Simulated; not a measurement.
GeSe:
```cif
data_Ge4Se4
_chemical_formula_sum 'Ge4 Se4'
_space_group_name_H-M_alt 'Pnma'
_space_group_IT_number 62
_space_group_name_Hall '-P 2ac 2n'
_cell_length_a 10.62833
_cell_length_b 3.83188
_cell_length_c 4.20199
_cell_angle_alpha 90.000
_cell_angle_beta 90.000
_cell_angle_gamma 90.000
loop_
_atom_site_label
_atom_site_type_symbol
_atom_site_symmetry_multiplicity
_atom_site_Wyckoff_symbol
_atom_site_fract_x
_atom_site_fract_y
_atom_site_fract_z
_atom_site_occupancy
Ge1 Ge 4 c 0.11938 0.25000 0.10558 1
Se1 Se 4 c 0.35634 0.25000 0.00801 1
```

Relaxed at zero pressure with plane-wave PAW LDA.

**Question.** The volume is raised by 3 % and shape and atoms relax at that volume. What pressure results, and how do the axes share the change?

**Answer.** -1.1 GPa; a 1.2 %, b 0.5 %, c 1.3 %; the energy rises by 2 meV/atom.

**Question.** Give the new structure.

**Answer.** 
Space group Pnma (No. 62); a = 10.755 Å, b = 3.849 Å, c = 4.258 Å, α = β = γ = 90.00°

| atom | site | symmetry | x | y | z |
|---|---|---|---|---|---|
| Ge | 4c | .m. | 0.1220 | 0.2500 | 0.1098 |
| Se | 4c | .m. | 0.3560 | 0.2500 | 0.0080 |

The phase is kept; no other phase was compared at this pressure.

Symmetry was held in the LDA relaxation; of distortions, only those at the zone centre were tested. A crystal of weakly bound layers computed without a dispersion correction: the cell and the soft elastic constants depend strongly on that.

Potentials: the earlier of the program's two PAW sets. The files were generated under PBE; for other functionals the program regenerates the frozen cores, and for LDA and PBEsol the local potential too.
